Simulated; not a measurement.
Input:

Input:
```yaml
crystal:
  lattice:
    - [5.777046961, 0.0, 0.0]
    - [-2.8885234805, 5.0030694271, 0.0]
    - [0.0, 0.0, 7.8874707577]
  atoms:
    - { symbol: Cs, position: [0.6666666667, 0.3333333333, 0.25] }
    - { symbol: Cs, position: [0.3333333333, 0.6666666667, 0.75] }
    - { symbol: Cs, position: [0.0, 0.0, 0.0] }
    - { symbol: Cs, position: [0.0, 0.0, 0.5] }
    - { symbol: Pt, position: [0.6666666667, 0.3333333333, 0.75] }
    - { symbol: Pt, position: [0.3333333333, 0.6666666667, 0.25] }
kpoints:
  mp_grid: { grid: [6, 6, 4] }
hamiltonian:
  xc: r2scan
  pseudopotentials: { kind: paw }
scf:
  occupations: { method: gaussian, width: 0.01 }
relax:
  f_tol: 0.01
  max_steps: 60
  cell: { stress_tol: 0.004 }
output: { eigenvalues: true }
```

Output (shortened):

```
Pseudopotential: Cs, paw, valence charge 9
Pseudopotential: Pt, paw, valence charge 18
Functional definition: r2SCAN
Crystal: 6 atoms, lattice volume = 227.971 Å³
Basis set: ecut = 500 eV, 5837 PW (Γ), exchange–correlation on 180×180×240 points (64 copies of the dense FFT grid, shifted against one another)
Bands: 44, of which v1, the nominal top of the filled ones, is band 36 counted from 1 (35 counted from 0)
Symmetry: 24 space group operations
Space group: P63/mmc (ITA 194), of the structure as read, at distance tolerance 6.1e-5 Å
k-points: 21 of 144
SCF iter   1: F=—  HF=-47817.756669 eV  |F-HF|=—  |Δ(HF+E_count)|=         —  Δρ=1.02e-2  dr2=4.92e-1  dr2_τ=5.63e-2  ethr=1.77e-3  ⟨swp⟩=8.7  Hψ=4110  notcnv=0
preconditioner: auto → Resta (q_TF=auto, 2.251 Å⁻¹)
SCF iter   2: F=—  HF=-47817.767099 eV  |F-HF|=—  |Δ(HF+E_count)|=   1.04e-2  Δρ=4.16e-3  dr2=3.15e-2  dr2_τ=3.06e-2  ethr=6.83e-4  ⟨swp⟩=2.6  Hψ=1457  notcnv=0  defer=61
SCF iter   3: F=—  HF=-47817.767181 eV  |F-HF|=—  |Δ(HF+E_count)|=   8.21e-5  Δρ=1.72e-3  dr2=7.02e-3  dr2_τ=2.58e-4  ethr=4.37e-5  ⟨swp⟩=2.0  Hψ=1448  notcnv=0  defer=61
SCF iter   4: F=—  HF=-47817.767354 eV  |F-HF|=—  |Δ(HF+E_count)|=   1.73e-4  Δρ=3.95e-4  dr2=3.67e-4  dr2_τ=2.51e-5  ethr=9.76e-6  ⟨swp⟩=2.4  Hψ=1558  notcnv=0  defer=61
SCF iter   5: F=—  HF=-47817.767489 eV  |F-HF|=—  |Δ(HF+E_count)|=   1.35e-4  Δρ=6.61e-5  dr2=1.50e-5  dr2_τ=1.38e-6  ethr=5.09e-7  ⟨swp⟩=2.3  Hψ=1490  notcnv=0  defer=61
SCF iter   6: F=—  HF=-47817.767369 eV  |F-HF|=—  |Δ(HF+E_count)|=   1.20e-4  Δρ=1.06e-5  dr2=4.04e-7  dr2_τ=2.59e-8  ethr=2.08e-8  ⟨swp⟩=2.4  Hψ=1463  notcnv=0  defer=61
SCF iter   7: F=-47817.767369 eV  HF=-47817.767369 eV  |F-HF|=3.67e-8  |Δ(HF+E_count)|=   2.44e-7  Δρ=3.56e-6  dr2=7.12e-8  dr2_τ=4.19e-9  ethr=1.39e-10  ⟨swp⟩=11.0  Hψ=4258  notcnv=0
SCF 1 converged in 7 iterations: F = -47817.767369 eV  dr2 = 7.12e-8
relax step   1: F+E_penalty+E_count = -47817.76736945 eV  Δ(F+E_penalty+E_count) = +0.000e0 eV  max|allowed force component| = 4.086e-17 eV/Å  Δτ_max = 0.0000 Å  P = +0.008 GPa  Ω = 227.971 Å³  (7 SCF iters, dr2 threshold 1.00e-7 eV, accepted)
Crystal: 6 atoms, lattice volume = 228.037 Å³
iter 1 solved again at ethr=2.67e-9 eV; its pass at ethr=3.10e-3 eV (dr2=1.92e-6 eV) is discarded
SCF iter   1: F=—  HF=-47817.767355 eV  |F-HF|=—  |Δ(HF+E_count)|=         —  Δρ=2.30e-5  dr2=1.98e-6  dr2_τ=1.49e-5  ethr=2.67e-9  ⟨swp⟩=3.3  Hψ=4639  notcnv=0
preconditioner: auto → Resta (q_TF=auto, 2.251 Å⁻¹)
SCF iter   2: F=—  HF=-47817.767377 eV  |F-HF|=—  |Δ(HF+E_count)|=   2.19e-5  Δρ=1.13e-5  dr2=2.40e-7  dr2_τ=1.15e-7  ethr=2.67e-9  ⟨swp⟩=2.0  Hψ=1600  notcnv=0
SCF iter   3: F=—  HF=-47817.767377 eV  |F-HF|=—  |Δ(HF+E_count)|=   5.11e-9  Δρ=5.90e-6  dr2=9.98e-8  dr2_τ=3.85e-9  ethr=3.33e-10  ⟨swp⟩=2.0  Hψ=1120  notcnv=0
SCF iter   4: F=—  HF=-47817.767377 eV  |F-HF|=—  |Δ(HF+E_count)|=   4.82e-9  Δρ=1.89e-6  dr2=1.28e-8  dr2_τ=5.82e-10  ethr=1.39e-10  ⟨swp⟩=2.9  Hψ=1492  notcnv=0
SCF iter   5: F=—  HF=-47817.767377 eV  |F-HF|=—  |Δ(HF+E_count)|=   4.80e-9  Δρ=7.28e-7  dr2=2.41e-9  dr2_τ=6.73e-11  ethr=1.78e-11  ⟨swp⟩=3.0  Hψ=1539  notcnv=0
SCF iter   6: F=-47817.767377 eV  HF=-47817.767377 eV  |F-HF|=6.55e-11  |Δ(HF+E_count)|=  3.06e-10  Δρ=2.31e-7  dr2=2.25e-10  dr2_τ=2.49e-11  ethr=2.12e-12  ⟨swp⟩=4.0  Hψ=3106  notcnv=0
SCF 2 converged in 6 iterations: F = -47817.767377 eV  dr2 = 2.25e-10
relax step   2: F+E_penalty+E_count = -47817.76737672 eV  Δ(F+E_penalty+E_count) = -7.260e-6 eV  max|allowed force component| = 3.701e-17 eV/Å  Δτ_max = 0.0000 Å  P = +0.005 GPa  Ω = 228.037 Å³  energy of the carried Pulay correction = -4.328e-6 eV  (6 SCF …
Crystal: 6 atoms, lattice volume = 228.173 Å³
Basis set: ecut = 500 eV, 5861 PW (Γ), exchange–correlation on 180×180×240 points (64 copies of the dense FFT grid, shifted against one another)
iter 1 solved again at ethr=2.36e-8 eV; its pass at ethr=3.10e-3 eV (dr2=1.70e-5 eV) is discarded
SCF iter   1: F=—  HF=-47817.767321 eV  |F-HF|=—  |Δ(HF+E_count)|=         —  Δρ=5.90e-5  dr2=1.30e-5  dr2_τ=1.35e-4  ethr=2.36e-8  ⟨swp⟩=3.2  Hψ=4676  notcnv=0
preconditioner: auto → Resta (q_TF=auto, 2.251 Å⁻¹)
SCF iter   2: F=—  HF=-47817.767522 eV  |F-HF|=—  |Δ(HF+E_count)|=   2.01e-4  Δρ=2.97e-5  dr2=1.74e-6  dr2_τ=6.50e-7  ethr=1.80e-8  ⟨swp⟩=2.0  Hψ=1728  notcnv=0
SCF iter   3: F=—  HF=-47817.767383 eV  |F-HF|=—  |Δ(HF+E_count)|=   1.39e-4  Δρ=1.59e-5  dr2=7.52e-7  dr2_τ=3.26e-8  ethr=2.42e-9  ⟨swp⟩=2.1  Hψ=1153  notcnv=0
SCF iter   4: F=—  HF=-47817.767383 eV  |F-HF|=—  |Δ(HF+E_count)|=   7.61e-8  Δρ=3.97e-6  dr2=5.72e-8  dr2_τ=2.73e-9  ethr=1.04e-9  ⟨swp⟩=2.9  Hψ=1481  notcnv=0
SCF iter   5: F=—  HF=-47817.767383 eV  |F-HF|=—  |Δ(HF+E_count)|=   3.66e-8  Δρ=1.87e-6  dr2=1.25e-8  dr2_τ=3.68e-10  ethr=7.94e-11  ⟨swp⟩=2.7  Hψ=1448  notcnv=0
SCF iter   6: F=-47817.767383 eV  HF=-47817.767383 eV  |F-HF|=2.11e-10  |Δ(HF+E_count)|=   2.66e-9  Δρ=4.05e-7  dr2=5.83e-10  dr2_τ=6.13e-11  ethr=1.14e-12  ⟨swp⟩=3.0  Hψ=3814  notcnv=0
SCF 3 converged in 6 iterations: F = -47817.767383 eV  dr2 = 5.83e-10
relax step   3: F+E_penalty+E_count = -47817.76738293 eV  Δ(F+E_penalty+E_count) = -6.216e-6 eV  max|allowed force component| = 9.252e-17 eV/Å  Δτ_max = 0.0000 Å  P = +0.002 GPa  Ω = 228.173 Å³  energy of the carried Pulay correction = -1.309e-5 eV  (6 SCF …
Crystal: 6 atoms, lattice volume = 228.173 Å³
iter 1 solved again at ethr=4.01e-6 eV; its pass at ethr=3.10e-3 eV (dr2=2.89e-3 eV) is discarded
SCF iter   1: F=—  HF=-47817.767508 eV  |F-HF|=—  |Δ(HF+E_count)|=         —  Δρ=1.41e-5  dr2=2.66e-8  dr2_τ=8.05e-9  ethr=4.01e-6  ⟨swp⟩=3.4  Hψ=6006  notcnv=0
preconditioner: auto → Resta (q_TF=auto, 2.251 Å⁻¹)
SCF iter   2: F=—  HF=-47817.767394 eV  |F-HF|=—  |Δ(HF+E_count)|=   1.14e-4  Δρ=7.36e-6  dr2=2.05e-8  dr2_τ=4.73e-8  ethr=3.70e-11  ⟨swp⟩=4.0  Hψ=2631  notcnv=0
SCF iter   3: F=—  HF=-47817.767395 eV  |F-HF|=—  |Δ(HF+E_count)|=   2.37e-7  Δρ=5.51e-6  dr2=2.79e-9  dr2_τ=2.51e-8  ethr=2.84e-11  ⟨swp⟩=2.0  Hψ=1176  notcnv=0
SCF iter   4: F=—  HF=-47817.767395 eV  |F-HF|=—  |Δ(HF+E_count)|=   3.77e-7  Δρ=6.13e-7  dr2=4.10e-10  dr2_τ=3.13e-10  ethr=3.88e-12  ⟨swp⟩=2.0  Hψ=1512  notcnv=0
SCF iter   5: F=—  HF=-47817.767395 eV  |F-HF|=—  |Δ(HF+E_count)|=   2.61e-9  Δρ=2.40e-7  dr2=8.62e-11  dr2_τ=1.58e-11  ethr=5.69e-13 (applied; sched 1.00e-12)  ⟨swp⟩=2.0  Hψ=1350  notcnv=0
SCF iter   6: F=—  HF=-47817.767395 eV  |F-HF|=—  |Δ(HF+E_count)|=  4.37e-11  Δρ=3.89e-8  dr2=1.02e-12  dr2_τ=3.16e-13  ethr=1.20e-13 (applied; sched 1.00e-12)  ⟨swp⟩=2.0  Hψ=1176  notcnv=0
SCF iter   7: F=-47817.767395 eV  HF=-47817.767395 eV  |F-HF|=1.46e-11  |Δ(HF+E_count)|=  2.91e-11  Δρ=1.15e-8  dr2=3.37e-13  dr2_τ=4.20e-14  ethr=1.00e-12  ⟨swp⟩=4.1  Hψ=3127  notcnv=0
SCF 4 converged in 7 iterations: F = -47817.767395 eV  dr2 = 3.37e-13
relax step   4: F+E_penalty+E_count = -47817.76739494 eV  Δ(F+E_penalty+E_count) = -1.201e-5 eV  max|allowed force component| = 7.556e-17 eV/Å  Δτ_max = 0.0000 Å  P = +0.002 GPa  Ω = 228.173 Å³  stress off target by 2.35e-3 GPa  SCF on the basis re-selected …
basis re-selected at this cell: Δ(F+E_penalty+E_count) = -1.201e-5 eV, ΔP = +0.000 GPa vs the last step
the relaxation is at rest under the 24 symmetry operations that the run kept from its start: a minimum is not shown …
SCF converged after 7 iterations
Free energy (F): -47817.767395 eV
Harris-Foulkes:  -47817.767395 eV  (|F-HF|=1.46e-11)
Internal energy: -47817.767395 eV  (E = F + TS)
E sigma→0 (E₀):  -47817.767395 eV
Fermi energy:    8.487673 eV
--- Per-component energies (eV) ---
  E_band       = -867.973354
  E_kinetic    = 1860.049610
  E_local      = -6685.334747  (includes V_loc(G=0)·N_el)
  E_nonlocal   = 526.077835
  E_hartree    = 2637.254572
  E_xc         = -1153.242683
  E_vxc        = -1231.891487  (∫ρ·V_xc dr)
  E_paw        = -39337.007524  (= ΣΔE_a)
  E_vpaw       = -682.923661  (= ΣTr[D̂ρ^β])
  E_aug_tail   = 0.000305  (compensation charges beyond the density's cutoff)
  E_vtau       = 71.539703  (kinetic-family band-sum trace: ∫τ·v_τ [+ j·A + Jᵃ·Aᵃ] dr)
  E_ewald      = -5665.301290
  E_core_change = -0.263472  (= ΣΔE_core)
  E_smearing   =  0.000000  (= −TS)
  E_closure    = 0.000000  (closes the sum)
  Σ components = -47817.767395   (vs F -47817.767395, Δ=0.00e0)
  [band-id]    e_kinetic+e_local+e_nonlocal+2·e_hartree+e_vxc+e_vpaw+e_augmentation_tail+e_vtau = -867.973299   (vs E_band -867.973354, Δ=5.50e-5)
--- Forces (eV/Å), atoms counted from 1 ---
  atom   1  Cs     0.00000000     0.00000000     0.00000000
  atom   2  Cs     0.00000000     0.00000000     0.00000000
  atom   3  Cs     0.00000000     0.00000000     0.00000000
  atom   4  Cs     0.00000000     0.00000000     0.00000000
  atom   5  Pt     0.00000000     0.00000000     0.00000000
  atom   6  Pt     0.00000000     0.00000000     0.00000000
  max |Σ_I F_I| component: 9.25e-18 eV/Å
--- Stress (GPa, compression-positive) ---
        0.002352       0.000000       0.000000
        0.000000       0.002352       0.000000
        0.000000       0.000000       0.000957
  P = ⅓ Tr σ = 0.0019 GPa (0.019 kbar)
--- Band table (eV; the first three rows and the last of 21) ---
  k-point 0: bands = ["-89.7491", "-89.7491", "-43.4436", "-43.4436", "-43.4436", "-43.4436", "-43.3874", "-43.3873", "-15.4523", "-15.2812", "-14.6964", "-14.6487", "-2.5507", "-2.2006", "-2.2006", "-1.7359", "-1.7359", "-1.6081", "-1.4030", "-1.4030", …
  k-point 1: bands = ["-89.7491", "-89.7491", "-43.4436", "-43.4436", "-43.4436", "-43.4436", "-43.3874", "-43.3873", "-15.4293", "-15.3089", "-14.6871", "-14.6538", "-2.4118", "-2.1546", "-2.1546", "-1.8520", "-1.8520", "-1.7338", "-1.3444", "-1.2912", …
  k-point 2: bands = ["-89.7491", "-89.7491", "-43.4436", "-43.4436", "-43.4436", "-43.4436", "-43.3873", "-43.3873", "-15.3714", "-15.3714", "-14.6684", "-14.6684", "-2.0687", "-2.0687", "-2.0269", "-2.0269", "-2.0269", "-2.0269", "-1.2312", "-1.2312", …
  k-point 20: bands = ["-89.7491", "-89.7491", "-43.4436", "-43.4436", "-43.4436", "-43.4436", "-43.3873", "-43.3873", "-15.3386", "-15.3386", "-14.6989", "-14.6989", "-2.4002", "-2.4002", "-2.2438", "-2.2438", "-1.8435", "-1.8435", "-1.2731", "-1.2731", …
--- Relaxed structure (3 steps of the walk, 3 accepted, 1 SCFs on fresh bases) ---
  F+E_penalty+E_count = -47817.76739494 eV   max|allowed force component| = 7.556e-17 eV/Å   (the final SCF, on the basis selected at the relaxed cell)
  cell:  # Å, volume = 228.1735 Å³
    - [5.775185008294277, 0.0, 0.0]
    - [-2.8875925041471384, 5.001456928737888, 0.0]
    - [0.0, 0.0, 7.899556386433474]
  atoms:
    - { symbol: Cs, position: [0.6666666666666665, 0.33333333333333326, 0.24999999999999997] }
    - { symbol: Cs, position: [0.33333333333333326, 0.6666666666666665, 0.7499999999999998] }
    - { symbol: Cs, position: [0.0, 0.0, 0.0] }
    - { symbol: Cs, position: [0.0, 0.0, 0.49999999999999994] }
    - { symbol: Pt, position: [0.6666666666666665, 0.33333333333333326, 0.7499999999999998] }
    - { symbol: Pt, position: [0.33333333333333326, 0.6666666666666665, 0.24999999999999997] }
```

Cost: about 100 core-seconds (a rough figure) on shared cores.

Space group P6_3/mmc. The workflow started from a Materials Project entry (that database holds measured and hypothetical structures alike); the Crystallography Open Database copy checked does not list it. Whether it is the stable phase at ambient conditions was not checked. Symmetry was held in the r²SCAN relaxation; its stability against distortions is not shown here. No spin polarisation was allowed. Spin–orbit coupling is left out wherever it is not named.

Potentials: the later of the program's two PAW sets.

The program is a plane-wave DFT code.
